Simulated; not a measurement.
ZnSe (zinc blende, F-43m) at seven volumes, LDA (plane waves, PAW), scaled uniformly. One row is withheld.

```
V (Å³/atom)  P (GPa)  gap on the k-mesh (eV)
-----------  -------  ----------------------
19.631          8.37                    1.66
20.278          5.10                    1.51
20.925          2.34                    1.38
21.573          0.00                    1.25
22.220         -1.99                    1.13
22.867             ?                       ?
23.514         -5.08                    0.90
```

**Question.** Fit the shown pressures and predict the withheld one.

**Answer.** P = (3/2)B₀(x^(7/2) − x^(5/2))[1 + (3/4)(B′ − 4)(x − 1)] with x = (V₀/V)^(2/3). Least squares on the six rows gives V₀ = 21.572 Å³/atom, B₀ = 71.6 GPa, B′ = 4.54. At V = 22.867, x = 0.9619 and P = -3.66 GPa. The run itself gave -3.66 GPa.

**Question.** Do the same for the gap.

**Answer.** A parabola in y = ln(V/V₀) gives E_g = 1.25 + (-4.2)y + (1)y² eV; at y = 0.0583 that is 1.01 eV. The run gave 1.01 eV.

Symmetry was held in the LDA relaxation; phonons on a q-mesh show no instability. Spin–orbit coupling is left out wherever it is not named.

Potentials: the later of the program's two PAW sets.
